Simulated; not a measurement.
SrZrO₃:
```yaml
crystal:
  lattice:
    - [2.90280, 1.67593, 4.70903]
    - [-2.90280, 1.67593, 4.70903]
    - [0.00000, -3.35186, 4.70903]
  atoms:
    - { symbol: Sr, position: [0.26698, 0.26698, 0.26698] }
    - { symbol: Sr, position: [0.76698, 0.76698, 0.76698] }
    - { symbol: Zr, position: [0.01163, 0.01163, 0.01163] }
    - { symbol: Zr, position: [0.51163, 0.51163, 0.51163] }
    - { symbol: O, position: [0.75301, 0.18927, 0.32939] }
    - { symbol: O, position: [0.32939, 0.75301, 0.18927] }
    - { symbol: O, position: [0.18927, 0.32939, 0.75301] }
    - { symbol: O, position: [0.82939, 0.68927, 0.25301] }
    - { symbol: O, position: [0.25301, 0.82939, 0.68927] }
    - { symbol: O, position: [0.68927, 0.25301, 0.82939] }
```

Relaxed with PBEsol. Special points in fractions of this cell's reciprocal vectors: Γ (0.000, 0.000, 0.000); T (0.500, 0.500, 0.500); H2 (0.749, 0.251, 0.500); H0 (0.500, -0.251, 0.251); L (0.500, 0.000, 0.000); S0 (0.376, -0.376, 0.000); S2 (0.624, 0.000, 0.376); F (0.500, 0.000, 0.500).

**Question.** List the band energies nearest the valence-band maximum at these points for PBEsol with spin–orbit coupling in a plane-wave PAW code.

**Answer.** In eV from the valence-band maximum; about four levels below and three above (degenerate sets whole), none deeper than 8.9 eV; points with the same levels are listed once.

```json
[
 {"k": "Γ", "below": "-0.19 -0.19 -0.06 -0.06", "above": "3.75 3.75 3.81 3.81"},
 {"k": "T", "below": "-0.53 -0.53 -0.53 -0.53", "above": "5.37 5.37 5.37 5.37"},
 {"k": "H2", "below": "-0.33 -0.33 -0.32 -0.32", "above": "4.90 4.90 4.93 4.93"},
 {"k": "L", "below": "-0.29 -0.29 -0.29 -0.29", "above": "5.17 5.17 5.18 5.18"},
 {"k": "S0", "below": "-0.49 -0.47 -0.08 -0.07", "above": "4.53 4.55 5.20"},
 {"k": "F", "below": "-0.20 -0.20 0.00 0.00", "above": "4.07 4.07 5.21 5.21"}
]
```

Space group R3c. The start of the workflow was typed in or built on a structure type; neither database checked (COD, Materials Project) lists it. COD files the formula under space group No. 62, 63, 221, so this cell is another polymorph or a model. Whether it is the stable phase at ambient conditions was not checked. Symmetry was held in the PBEsol relaxation; phonons on a q-mesh show no instability. The run is not spin-polarised.

Potentials: the earlier of the program's two PAW sets. The files were generated under PBE; for other functionals the program regenerates the frozen cores, and for LDA and PBEsol the local potential too.
